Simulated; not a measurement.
Polymorphs of N, each relaxed with PBE+D3(BJ) (plane waves, PAW):

A: P4_2/mnm
a = 4.0886 Å, b = 4.0886 Å, c = 5.3387 Å, α = 90.00°, β = 90.00°, γ = 90.00°

```tsv
atom	site	symmetry	x	y	z
N	4f	m.2m	0.0953	0.0953	0.0000
```

B: P6_3/mmc
a = b = 3.795 Å, c = 7.503 Å, α = β = 90.00°, γ = 120.00°

```csv
atom,site,symmetry,x,y,z
N,4f,3m.,0.3333,0.6667,0.1766
```

Put the candidates in order of energy per atom at 0 K, lowest first, for PBE+D3(BJ).

A (+0 meV/atom), B (+8 meV/atom)

Give each one's gap.

A 6.98 eV; B 7.12 eV.

Not the usual ambient phase: A; B. Gas or liquid at ambient conditions: A; B. Unstable at this level: B. All cells were relaxed under the symmetry of their starts (and spin orders); stability against distortions was not tested throughout.

Energies hold the estimated change up to a 700 eV cutoff; steps of a few meV lie near the error of the meshes.

Potentials: the later of the program's two PAW sets.
